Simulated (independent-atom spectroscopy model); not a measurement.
## X-ray reflectivity of W / AlAs / CoSi₂ / SrTiO₃

Model calculation of the specular X-ray reflectivity by Parratt recursion with Névot-Croce roughness and Henke factors; no beam divergence or background; θ is the grazing angle of incidence, not 2θ. Photon energy 6930.3 eV; layers from the top.

```
 layer  density (g/cm³)  thickness (nm)  roughness of its top (nm)
     W            16.74            2.24                       0.18
  AlAs             3.46            17.3                       0.69
 CoSi₂             4.76            4.17                       0.48
SrTiO₃             5.12       substrate                       0.68
```

```csv
θ (°),log₁₀ R
0.1,-0.02
0.15,-0.03
0.2,-0.04
0.25,-0.06
0.3,-0.11
0.35,-0.44
0.4,-0.38
0.45,-0.72
0.5,-0.80
0.55,-0.78
0.6,-0.88
0.65,-1.03
0.7,-1.16
0.75,-1.21
0.8,-1.25
0.85,-1.33
0.9,-1.45
0.95,-1.57
1,-1.65
1.05,-1.69
1.1,-1.75
1.15,-1.86
1.2,-2.00
1.25,-2.10
1.3,-2.13
1.35,-2.19
1.4,-2.30
1.45,-2.45
1.5,-2.56
1.55,-2.60
1.6,-2.65
1.65,-2.76
1.7,-2.91
1.75,-3.03
1.8,-3.08
1.85,-3.12
1.9,-3.21
1.95,-3.34
2,-3.45
2.05,-3.49
2.1,-3.50
2.15,-3.55
2.2,-3.65
2.25,-3.74
2.3,-3.76
2.35,-3.74
2.4,-3.76
2.45,-3.84
2.5,-3.90
2.55,-3.91
2.6,-3.90
2.65,-3.91
2.7,-3.97
2.75,-4.03
2.8,-4.05
2.85,-4.05
2.9,-4.07
2.95,-4.11
3,-4.17
3.05,-4.20
```

The reflectivity stays below one half from 0.35° on. Away from its ends the grid shows 1 minimum deeper than 0.02 in log₁₀ R, and log₁₀ R is -4.2 at 3.05°.
